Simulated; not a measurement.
The relaxed structure here is a generated cell of Si: the first start was made by placing the elements on the sites of a structure type, and the end was not matched to a known phase here, so it may be hypothetical. Known forms of Si include space group No. 227.

A relaxed structure of Si. These are r2SCAN (plane waves to 500 eV, PAW, scalar-relativistic) values and carry that method's errors.

```
CELL_PARAMETERS angstrom
      2.36176    -3.80145     0.00000
      2.36176     3.80145     0.00000
      0.00000     0.00000     3.75001
ATOMIC_POSITIONS crystal
  Si 0.85134 0.14866 0.14784
  Si 0.14866 0.85134 0.85216
  Si 0.35134 0.64866 0.35216
  Si 0.64866 0.35134 0.64784
```

Problem. Determine the symmetry and give the standard cell with its independent sites.

Solution. Space group Cmce (No. 64); a = 4.7235 Å, b = 7.6029 Å, c = 3.7500 Å, α = β = γ = 90.00°

| atom | site | symmetry | x | y | z |
|---|---|---|---|---|---|
| Si | 8f | m.. | 0.0000 | 0.1487 | 0.1478 |

This is the AFLOW prototype A_oC8_64_f (A11, as in Ga).

Problem. Give the shortest distances between elements (the closest pairs, up to four, under 3.6 Å).

Solution. Si–Si 2.43 Å.

```json
{
 "volume_per_atom": "16.83 Å³",
 "density": "2.77 g/cm³",
 "band_gap": "no gap (metallic)",
 "Density of states at the Fermi level": "about 0.32 states/eV/atom (0.05 eV Fermi–Dirac broadening, 12×12×12 k-mesh)"
}
```

No spin polarisation in the result.

The run could not lose the symmetry of its start, so the end can be a saddle point.
